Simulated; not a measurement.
Input:

Input:
```yaml
crystal:
  lattice:
    - [10.5006522191, 0.0, 0.0]
    - [0.0, 3.6694464738, 0.0]
    - [0.0, 0.0, 10.0510871728]
  atoms:
    - { symbol: Hf, position: [0.5440340615, 0.25, 0.6256175674] }
    - { symbol: Hf, position: [0.4559659385, 0.75, 0.3743824326] }
    - { symbol: Hf, position: [0.9559659385, 0.75, 0.1256175674] }
    - { symbol: Hf, position: [0.0440340615, 0.25, 0.8743824326] }
    - { symbol: Hf, position: [0.6273552959, 0.75, 0.0691932497] }
    - { symbol: Hf, position: [0.3726447041, 0.25, 0.9308067503] }
    - { symbol: Hf, position: [0.8726447041, 0.25, 0.5691932497] }
    - { symbol: Hf, position: [0.1273552959, 0.75, 0.4308067503] }
    - { symbol: Hf, position: [0.7133406623, 0.25, 0.2955939901] }
    - { symbol: Hf, position: [0.2866593377, 0.75, 0.7044060099] }
    - { symbol: Hf, position: [0.7866593377, 0.75, 0.7955939901] }
    - { symbol: Hf, position: [0.2133406623, 0.25, 0.2044060099] }
    - { symbol: As, position: [0.4686506212, 0.25, 0.1764496229] }
    - { symbol: As, position: [0.5313493788, 0.75, 0.8235503771] }
    - { symbol: As, position: [0.0313493788, 0.75, 0.6764496229] }
    - { symbol: As, position: [0.9686506212, 0.25, 0.3235503771] }
    - { symbol: As, position: [0.6938965428, 0.75, 0.5010370787] }
    - { symbol: As, position: [0.3061034572, 0.25, 0.4989629213] }
    - { symbol: As, position: [0.8061034572, 0.25, 0.0010370787] }
    - { symbol: As, position: [0.1938965428, 0.75, 0.9989629213] }
kpoints:
  mp_grid: { grid: [4, 11, 4] }
hamiltonian:
  xc: r2scan
  pseudopotentials: { kind: paw }
scf:
  occupations: { method: gaussian, width: 0.05 }
relax:
  f_tol: 0.01
  max_steps: 60
  cell: { stress_tol: 0.015 }
output: { eigenvalues: true }
```

Output (shortened):

```
Pseudopotential: Hf, paw, valence charge 26
Pseudopotential: As, paw, valence charge 15
Functional definition: r2SCAN
Crystal: 20 atoms, lattice volume = 387.284 Å³
Basis set: ecut = 500 eV, 9879 PW (Γ), exchange–correlation on 320×108×300 points (64 copies of the dense FFT grid, shifted against one another)
Bands: 260, of which v1, the nominal top of the filled ones, is band 216 counted from 1 (215 counted from 0)
Symmetry: 8 space group operations
Space group: Pnma (ITA 62), of the structure as read, at distance tolerance 7.3e-5 Å
k-points: 54 of 176
SCF 1 converged in 12 iterations: F = -227733.808075 eV  dr2 = 3.00e-8
relax step   1: F+E_penalty+E_count = -227733.80807479 eV  Δ(F+E_penalty+E_count) = +0.000e0 eV  max|allowed force component| = 2.144e-2 eV/Å  Δτ_max = 0.0000 Å  P = -0.015 GPa  Ω = 387.284 Å³  (12 SCF iters, dr2 threshold 1.00e-7 eV, accepted)
Crystal: 20 atoms, lattice volume = 387.063 Å³
SCF 2 converged in 10 iterations: F = -227733.806907 eV  dr2 = 2.08e-8
relax step   2: F+E_penalty+E_count = -227733.80690672 eV  Δ(F+E_penalty+E_count) = +1.168e-3 eV  max|allowed force component| = 5.715e-2 eV/Å  Δτ_max = 0.0115 Å  P = +0.117 GPa  Ω = 387.063 Å³  energy of the carried Pulay correction = +2.699e-5 eV  (10 SCF …
Crystal: 20 atoms, lattice volume = 387.303 Å³
Basis set: ecut = 500 eV, 9887 PW (Γ), exchange–correlation on 320×108×300 points (64 copies of the dense FFT grid, shifted against one another)
SCF 3 converged in 14 iterations: F = -227733.808590 eV  dr2 = 1.16e-11
relax step   3: F+E_penalty+E_count = -227733.80858996 eV  Δ(F+E_penalty+E_count) = -5.152e-4 eV  max|allowed force component| = 3.411e-3 eV/Å  Δτ_max = 0.0047 Å  P = -0.002 GPa  Ω = 387.303 Å³  energy of the carried Pulay correction = -2.223e-6 eV  (14 SCF iters, accepted)
Crystal: 20 atoms, lattice volume = 387.303 Å³
SCF 4 converged in 5 iterations: F = -227733.808593 eV  dr2 = 7.72e-12
relax step   4: F+E_penalty+E_count = -227733.80859321 eV  Δ(F+E_penalty+E_count) = -3.250e-6 eV  max|allowed force component| = 3.412e-3 eV/Å  Δτ_max = 0.0000 Å  P = -0.002 GPa  Ω = 387.303 Å³  stress off target by 5.69e-3 GPa  SCF on the basis re-selected …
SCF converged after 5 iterations
Stability not checked: this state was not tested for a lower state beside it, because too few of the mixer's solves of this state at the end of the SCF gave a …
Free energy (F): -227733.808593 eV
Harris-Foulkes:  -227733.808593 eV  (|F-HF|=0.00e0)
Internal energy: -227733.798604 eV  (E = F + TS)
E sigma→0 (E₀):  -227733.803599 eV
Entropy (-TS):   -0.009989 eV (-0.499 meV/atom)
Fermi energy:    19.088622 eV
--- Per-component energies (eV) ---
  E_band       = -1080.221099
  E_kinetic    = 5932.666459
  E_local      = -72710.895493  (includes V_loc(G=0)·N_el)
  E_nonlocal   = -20345.691107
  E_hartree    = 35607.291234
  E_xc         = -4004.410360
  E_vxc        = -4209.511159  (∫ρ·V_xc dr)
  E_paw        = -98202.904379  (= ΣΔE_a)
  E_vpaw       = 18830.125847  (= ΣTr[D̂ρ^β])
  E_aug_tail   = -0.000058  (compensation charges beyond the density's cutoff)
  E_vtau       = 208.501822  (kinetic-family band-sum trace: ∫τ·v_τ [+ j·A + Jᵃ·Aᵃ] dr)
  E_ewald      = -74002.053899
  E_core_change = -7.801000  (= ΣΔE_core)
  E_smearing   = -0.009989  (= −TS)
  E_closure    = 0.000000  (closes the sum)
  Σ components = -227733.808593   (vs F -227733.808593, Δ=0.00e0)
--- Forces (eV/Å), atoms counted from 1 ---
  atom   1  Hf     0.00198534     0.00000000    -0.00007645
  atom   2  Hf    -0.00198534     0.00000000     0.00007645
  atom   3  Hf    -0.00198534     0.00000000    -0.00007645
  atom   4  Hf     0.00198534     0.00000000     0.00007645
  atom   5  Hf     0.00238979     0.00000000    -0.00144960
  atom   6  Hf    -0.00238979     0.00000000     0.00144960
  atom   7  Hf    -0.00238979     0.00000000    -0.00144960
  atom   8  Hf     0.00238979     0.00000000     0.00144960
  atom   9  Hf     0.00081841     0.00000000    -0.00211704
  atom  10  Hf    -0.00081841     0.00000000     0.00211704
  atom  11  Hf    -0.00081841     0.00000000    -0.00211704
  atom  12  Hf     0.00081841     0.00000000     0.00211704
  atom  13  As    -0.00341152     0.00000000    -0.00141381
  atom  14  As     0.00341152     0.00000000     0.00141381
  atom  15  As     0.00341152     0.00000000    -0.00141381
  atom  16  As    -0.00341152     0.00000000     0.00141381
  atom  17  As     0.00011370     0.00000000     0.00311625
  atom  18  As    -0.00011370     0.00000000    -0.00311625
  atom  19  As    -0.00011370     0.00000000     0.00311625
  atom  20  As     0.00011370     0.00000000    -0.00311625
  max |Σ_I F_I| component: 1.30e-18 eV/Å
--- Stress (GPa, compression-positive) ---
        0.001572       0.000000       0.000000
        0.000000      -0.001955       0.000000
        0.000000       0.000000      -0.005689
  P = ⅓ Tr σ = -0.0020 GPa (-0.020 kbar)
--- Band table (eV; the first three rows and the last of 54) ---
  k-point 0: bands = ["-45.0752", "-45.0734", "-45.0602", "-45.0577", "-45.0457", "-45.0441", "-45.0441", "-45.0416", "-44.8565", "-44.8547", "-44.8513", "-44.8496", "-17.6238", "-17.6234", "-17.6226", "-17.6224", "-17.6223", "-17.6221", "-17.6217", …
  k-point 1: bands = ["-45.0749", "-45.0736", "-45.0599", "-45.0581", "-45.0455", "-45.0443", "-45.0437", "-45.0419", "-44.8562", "-44.8549", "-44.8510", "-44.8498", "-17.6237", "-17.6235", "-17.6226", "-17.6224", "-17.6224", "-17.6222", "-17.6216", …
  k-point 2: bands = ["-45.0743", "-45.0743", "-45.0590", "-45.0590", "-45.0449", "-45.0449", "-45.0427", "-45.0427", "-44.8556", "-44.8556", "-44.8504", "-44.8504", "-17.6236", "-17.6236", "-17.6225", "-17.6225", "-17.6223", "-17.6223", "-17.6215", …
  k-point 53: bands = ["-45.0633", "-45.0633", "-45.0610", "-45.0610", "-45.0410", "-45.0410", "-45.0410", "-45.0410", "-44.8518", "-44.8518", "-44.8511", "-44.8511", "-17.6244", "-17.6244", "-17.6243", "-17.6243", "-17.6222", "-17.6222", "-17.6220", …
--- Relaxed structure (3 steps of the walk, 2 accepted, 1 SCFs on fresh bases) ---
  F+E_penalty+E_count = -227733.80859321 eV   max|allowed force component| = 3.412e-3 eV/Å   (the final SCF, on the basis selected at the relaxed cell)
  cell:  # Å, volume = 387.3025 Å³
    - [10.507631232648814, 0.0, 0.0]
    - [0.0, 3.6688207954243195, 0.0]
    - [0.0, 0.0, 10.046597365365583]
  atoms:
    - { symbol: Hf, position: [0.5437032316696598, 0.25000000000000006, 0.6256592731826115] }
    - { symbol: Hf, position: [0.4562967683303402, 0.7500000000000001, 0.3743407268173883] }
    - { symbol: Hf, position: [0.9562967683303403, 0.7500000000000001, 0.1256592731826116] }
    - { symbol: Hf, position: [0.043703231669659795, 0.25000000000000006, 0.8743407268173884] }
    - { symbol: Hf, position: [0.6276974515592106, 0.7500000000000001, 0.06945526135225681] }
    - { symbol: Hf, position: [0.37230254844078947, 0.25000000000000006, 0.9305447386477431] }
    - { symbol: Hf, position: [0.8723025484407894, 0.25000000000000006, 0.5694552613522567] }
    - { symbol: Hf, position: [0.12769745155921058, 0.7500000000000001, 0.4305447386477431] }
    - { symbol: Hf, position: [0.7134400375611065, 0.25000000000000006, 0.2959223748167882] }
    - { symbol: Hf, position: [0.2865599624388937, 0.7500000000000001, 0.7040776251832117] }
    - { symbol: Hf, position: [0.7865599624388937, 0.7500000000000001, 0.7959223748167881] }
    - { symbol: Hf, position: [0.2134400375611064, 0.25000000000000006, 0.2040776251832117] }
    - { symbol: As, position: [0.46871859433402097, 0.25000000000000006, 0.17619794314620651] }
    - { symbol: As, position: [0.5312814056659791, 0.7500000000000001, 0.8238020568537934] }
    - { symbol: As, position: [0.03128140566597903, 0.7500000000000001, 0.6761979431462065] }
    - { symbol: As, position: [0.9687185943340212, 0.25000000000000006, 0.3238020568537934] }
    - { symbol: As, position: [0.6938079382758171, 0.7500000000000001, 0.5014926915537098] }
    - { symbol: As, position: [0.30619206172418306, 0.25000000000000006, 0.4985073084462901] }
    - { symbol: As, position: [0.8061920617241831, 0.25000000000000006, 0.0014926915537097406] }
    - { symbol: As, position: [0.193807938275817, 0.7500000000000001, 0.9985073084462903] }
```

Cost: about 23 core-minutes (a rough figure) on shared cores.

The first step of the workflow began from a Materials Project structure, measured or hypothetical; the Crystallography Open Database copy checked does not list it. Its standing as an ambient phase is unchecked. The cell was relaxed with r²SCAN under the symmetry of its start; whether a distortion lowers the energy is not shown. The run is not spin-polarised. Spin–orbit coupling is left out wherever it is not named.

Potentials: the later of the program's two PAW sets.

The program is a plane-wave DFT code.
